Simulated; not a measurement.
**Question.** Li (fcc (Cu type), space group No. 225) is relaxed with DFT-PBE+D3(BJ) with PAW potentials. What lattice parameters of the conventional cell result?

**Answer.** a = 4.182 Å.

Space group Fm-3m (fcc (Cu type)). The workflow started from a Materials Project entry (that database holds measured and hypothetical structures alike); the Crystallography Open Database files this formula in space group No. 225, but the cells were not matched. It is not the phase usual at ambient conditions (space group No. 229). Symmetry was held in the PBE+D3(BJ) relaxation; its stability against distortions is not shown here. The pairwise dispersion correction was not fitted to metals.

Potentials: the later of the program's two PAW sets.
